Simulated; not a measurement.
PmIn$_{3}$:
```cif
data_In3Pm
_chemical_formula_sum 'Pm1 In3'
_space_group_name_H-M_alt 'P 1'
_space_group_IT_number 1
_cell_length_a 4.69505
_cell_length_b 4.69505
_cell_length_c 4.69505
_cell_angle_alpha 90.000
_cell_angle_beta 90.000
_cell_angle_gamma 90.000
loop_
_space_group_symop_operation_xyz
  'x, y, z'
loop_
_atom_site_label
_atom_site_type_symbol
_atom_site_fract_x
_atom_site_fract_y
_atom_site_fract_z
_atom_site_occupancy
Pm1 Pm 0.00000 0.00000 0.00000 1
In1 In 0.00000 0.50000 0.50000 1
In2 In 0.50000 0.00000 0.50000 1
In3 In 0.50000 0.50000 0.00000 1
```
The run started spin-polarised and ended ferromagnetic.

Relaxed with r²SCAN.

Tabulate the valence density and the electron localisation function along the shortest In–In contact (3.32 Å), the unnamed program at the r²SCAN level (PAW).



```tsv
distance from In (Å)	density (e/Å³)	ELF
0.33	8.36	0.01
0.50	4.97	0.06
0.66	2.48	0.19
0.83	1.08	0.27
1.00	0.50	0.25
1.16	0.28	0.23
1.33	0.20	0.29
1.49	0.16	0.35
1.66	0.15	0.37
1.83	0.16	0.35
1.99	0.19	0.28
2.16	0.28	0.23
2.32	0.50	0.25
2.49	1.08	0.27
2.66	2.48	0.19
2.82	4.97	0.06
2.99	8.36	0.01
```

The density is the valence pseudo-density with augmentation charge, so density and ELF within about 1 Å of a nucleus are not all-electron values.

Space group Pm-3m (Cu3Au type). The first step of the workflow began from a Materials Project structure, measured or hypothetical; the Crystallography Open Database copy checked does not list it. With Pm and In taken as one species the cell has the higher symmetry Fm-3m, so it may be an ordered model of a mixed-site phase. Its standing as an ambient phase is unchecked. The cell keeps a stress of up to 0.2 GPa. Symmetry was held in the r²SCAN relaxation; its stability against distortions is not shown here. Spin order of the final state: ferromagnetic, the only order run, not a proven ground state. The cell computed holds one magnetic atom, so no antiferromagnetic order was within reach. Caveat: open 4f shells can settle in a state that is not the lowest. Other orbital occupations within this spin state were not tried. No Hubbard U is applied. Scalar-relativistic: spin–orbit coupling is off unless named, which matters more the heavier the elements.

Potentials: the later of the program's two PAW sets.
